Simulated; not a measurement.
Consider the following.

MnGe2:
```yaml
crystal:
  lattice:
    - [3.30932, 0.00000, 0.00000]
    - [0.00000, 3.30932, 0.00000]
    - [0.00000, 0.00000, 8.02110]
  atoms:
    - { symbol: Mn, position: [0.00000, 0.00000, 0.00000] }
    - { symbol: Ge, position: [0.00000, 0.00000, 0.34078] }
    - { symbol: Ge, position: [0.00000, 0.00000, 0.65922] }
    - { symbol: Mn, position: [0.50000, 0.50000, 0.50000] }
    - { symbol: Ge, position: [0.50000, 0.50000, 0.84078] }
    - { symbol: Ge, position: [0.50000, 0.50000, 0.15922] }
```
The run is spin-polarised.

This is the PBE-relaxed structure.

All from plane-wave PAW PBE, unless another level is named. Estimate the magnetic order.

antiferromagnetic.

Space group I4/mmm (MoSi2 or CaC2 type). The cell is a constructed one: a structure type filled with these elements; neither database checked (COD, Materials Project) lists it. Its standing as an ambient phase is unchecked. The cell keeps a stress of up to 0.3 GPa. The PBE relaxation kept the symmetry of its start, as lowered by the spin order; whether a distortion lowers the energy is not shown. The final state is antiferromagnetic, chosen from 4 collinear starts compared on coarse meshes (ties went to the first, and starts can fall back to one state), not a proven ground state.

Potentials: the later of the program's two PAW sets.
